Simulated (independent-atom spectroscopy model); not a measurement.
Simulated ion backscattering from a thin film (Rutherford cross sections with L'Ecuyer screening, mean atomic weights, no energy loss or resonances); ideal resolution, and atoms about as light as the ion give no peak. Conditions: 1 MeV ⁴He ions, scattering angle 120°.

Question: Which composition gives this spectrum?

```
energy (keV)  relative intensity
         309                0.74
         888               100.0
         920                61.5
```

In this model the signal per atom, relative to the largest, is 0.00601 for the peak at 309, 0.542 for the peak at 888, 1.00 for the peak at 920.

A. NdB₂Ru₃
B. Nd₂B₃Ru₃
C. Nd₂B₂Ru₃
D. NdB₂Ru₂

Answer: A. Assignments: 309 B, 888 Ru, 920 Nd. Intensity over signal per atom gives B 0.74/0.00601 ≈ 120, Ru 100.0/0.542 ≈ 180, Nd 61.5/1.00 ≈ 62, in the ratio 2 : 3 : 1.
